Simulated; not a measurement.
Hf₂CH₂O₂:
```
CELL_PARAMETERS angstrom
      3.28830     0.00000     0.00000
     -1.64415     2.84775     0.00000
      0.00000     0.00000    40.00000
ATOMIC_POSITIONS crystal
  H  0.33333 0.66667 0.41161
  O  0.33333 0.66667 0.43599
  Hf 0.66667 0.33333 0.46973
  C  0.00000 0.00000 0.50000
  Hf 0.33333 0.66667 0.53027
  O  0.66667 0.33333 0.56401
  H  0.66667 0.33333 0.58839
```
The layer is periodic in x and y and isolated along z.

Relaxed with PBE. Special points in fractions of this cell's reciprocal vectors: Γ (0.000, 0.000, 0.000); M (0.500, 0.000, 0.000); K (0.333, 0.333, 0.000).

Problem. List the band energies nearest the Fermi level at these points for plane-wave PAW PBE.

Solution. In eV from the Fermi level; about four levels below and three above (degenerate sets whole), none deeper than 8.9 eV; … stands for higher levels left out; points with the same levels are listed once.

```csv
k,below,above
Γ,-2.94 -2.94 -0.28 -0.14,0.37 0.37 0.49
M,-4.82 -3.63 -3.12 -2.32,…
K,-6.62 -6.62 -4.52 -4.52 -3.60,0.92 1.23 1.23
```

Space group P-3m1 (M2XT2 MXene (fcc sites)-type). The layer was typed in or built on a layer type; whether it exists free-standing was not checked. The cell was relaxed with PBE under the symmetry of its start; its stability against distortions is not shown here. The run is not spin-polarised. Scalar-relativistic: spin–orbit coupling is off unless named, which matters more the heavier the elements.

Potentials: the later of the program's two PAW sets.
